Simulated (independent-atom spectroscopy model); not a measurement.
## AsH₆NO₄: calculated X-ray and electron spectroscopy data

Density 2.263 g/cm³ (from a DFT-relaxed cell); formula mass 159 g/mol; mass fractions As 47.1 %, H 3.8 %, N 8.8 %, O 40.3 %.

**Microprobe k-ratios.** k-ratios are calculated against notional pure-element standards by Monte Carlo with 8000 tracks; absorption is included, secondary fluorescence is not, and H to Be give no line. Absorption of lines under 1 keV comes from tables that are poor there, so their k-ratios are uncertain by tens of per cent; lines near an edge of the matrix are ill-defined too.

Beam 15 keV at normal incidence, take-off angle 40°.

```
 line  mass share (%)  k-ratio  k / mass fraction  escaping fraction  mean depth (nm)
As Lα            47.1    0.339               0.72               0.66              760
 N Kα             8.8   0.0328               0.37               0.20              810
 O Kα            40.3    0.178               0.44               0.28              800
```

**Electron backscattering and penetration.** Monte Carlo simulation with 6000 electron tracks, free-atom Dirac elastic cross sections and the Joy-Luo stopping power; no straggling, secondaries or channelling.

Beam tilt 60° from the normal.

| beam (keV) | backscatter coefficient | mean exit energy / beam energy | depth holding 99 % of tracks (nm) | median deposition depth (nm) | radius holding 90 % of exits (nm) |
| --- | --- | --- | --- | --- | --- |
| 7 | 0.38 | 0.72 | 550 | 150 | 400 |
| 10 | 0.38 | 0.72 | 1000 | 270 | 730 |
| 15 | 0.40 | 0.71 | 2000 | 530 | 1500 |

Of two timed runs behind this (inputs of 24 atoms), the shorter took 0.5 s of wall time and the longer 0.72 s, on one thread of Intel Xeon at 2.6 GHz. The hosts were shared with other jobs, which can slow a run.
